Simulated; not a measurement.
Mg3SnO (anti-perovskite, Pm-3m), a = 4.3482 Å, b = 4.3482 Å, c = 4.3482 Å, α = 90.00°, β = 90.00°, γ = 90.00°.

Relaxed with PBEsol.

Which orbitals make up the states near the Fermi level at the PBEsol level (PAW)?

Within 0.5 eV of the Fermi level: Sn 5p 60 %, Mg 3s 26 %, outside the projected shells 9 %. Projections are on Löwdin-orthogonalised atomic valence shells; empty p or d shells of many metals are not among them.

Tabulate the density of states.

States/eV per cell of 5 atoms, in 0.25 eV bins, energy from the Fermi level.

| E (eV) | total | O 2p | Sn 5p | Mg 3s |
|---|---|---|---|---|
| -7.85 | 0.84 | 0.10 | 0.06 | 0.15 |
| -7.60 | 0.65 | 0.07 | 0.05 | 0.08 |
| -7.35 | 0.37 | 0.04 | 0.03 | 0.04 |
| -7.10 | 0.21 | 0.02 | 0.02 | 0.02 |
| -6.85 | 0.32 | 0.13 | 0.05 | 0.06 |
| -6.60 | 2.03 | 1.20 | 0.33 | 0.42 |
| -6.35 | 4.09 | 2.64 | 0.52 | 0.70 |
| -6.10 | 4.00 | 2.79 | 0.32 | 0.50 |
| -5.85 | 5.56 | 4.43 | 0.25 | 0.35 |
| -5.60 | 4.99 | 4.22 | 0.11 | 0.10 |
| -5.35 | 3.04 | 2.34 | 0.05 | 0.07 |
| -5.10 | 0.10 | 0.07 | 0.00 | 0.00 |
| -4.85 | 0.01 | 0.00 | 0.00 | 0.00 |
| -4.60 | 0.09 | 0.01 | 0.04 | 0.02 |
| -4.35 | 0.21 | 0.05 | 0.09 | 0.05 |
| -4.10 | 0.36 | 0.08 | 0.16 | 0.08 |
| -3.85 | 0.57 | 0.13 | 0.25 | 0.12 |
| -3.60 | 0.84 | 0.18 | 0.39 | 0.17 |
| -3.35 | 1.75 | 0.30 | 1.01 | 0.26 |
| -3.10 | 2.86 | 0.51 | 1.84 | 0.26 |
| -2.85 | 1.73 | 0.28 | 1.15 | 0.13 |
| -2.60 | 1.67 | 0.30 | 1.13 | 0.09 |
| -2.35 | 1.68 | 0.31 | 1.14 | 0.09 |
| -2.10 | 1.50 | 0.22 | 1.03 | 0.10 |
| -1.85 | 1.39 | 0.18 | 0.96 | 0.10 |
| -1.60 | 1.29 | 0.14 | 0.91 | 0.10 |
| -1.35 | 1.32 | 0.13 | 0.93 | 0.11 |
| -1.10 | 1.26 | 0.10 | 0.92 | 0.09 |
| -0.85 | 1.57 | 0.11 | 1.19 | 0.11 |
| -0.60 | 2.18 | 0.10 | 1.75 | 0.10 |
| -0.35 | 1.26 | 0.04 | 0.96 | 0.13 |
| -0.10 | 0.56 | 0.01 | 0.34 | 0.15 |
| 0.15 | 0.47 | 0.02 | 0.18 | 0.22 |
| 0.40 | 0.54 | 0.03 | 0.12 | 0.33 |
| 0.65 | 0.71 | 0.04 | 0.08 | 0.47 |
| 0.90 | 1.02 | 0.06 | 0.11 | 0.64 |
| 1.15 | 0.86 | 0.04 | 0.10 | 0.52 |
| 1.40 | 0.88 | 0.03 | 0.10 | 0.50 |
| 1.65 | 1.40 | 0.11 | 0.11 | 0.81 |
| 1.90 | 2.12 | 0.18 | 0.13 | 1.17 |
| 2.15 | 2.33 | 0.16 | 0.15 | 1.20 |
| 2.40 | 2.59 | 0.14 | 0.16 | 1.24 |
| 2.65 | 3.68 | 0.14 | 0.22 | 1.31 |
| 2.90 | 2.19 | 0.06 | 0.12 | 0.53 |
| 3.15 | 1.83 | 0.04 | 0.08 | 0.30 |
| 3.40 | 2.66 | 0.05 | 0.14 | 0.48 |
| 3.65 | 1.81 | 0.05 | 0.12 | 0.40 |
| 3.90 | 2.03 | 0.04 | 0.13 | 0.30 |
| 4.15 | 1.96 | 0.03 | 0.12 | 0.25 |
| 4.40 | 1.57 | 0.02 | 0.10 | 0.23 |
| 4.65 | 1.58 | 0.02 | 0.10 | 0.23 |

The start of the workflow was typed in or built on a structure type; neither database checked (COD, Materials Project) lists it. Its standing as an ambient phase is unchecked. The PBEsol relaxation kept the symmetry of its start; of distortions, only those at the zone centre were tested. Spin–orbit coupling is left out wherever it is not named.

Potentials: the earlier of the program's two PAW sets. The files were generated under PBE; for other functionals the program regenerates the frozen cores, and for LDA and PBEsol the local potential too.
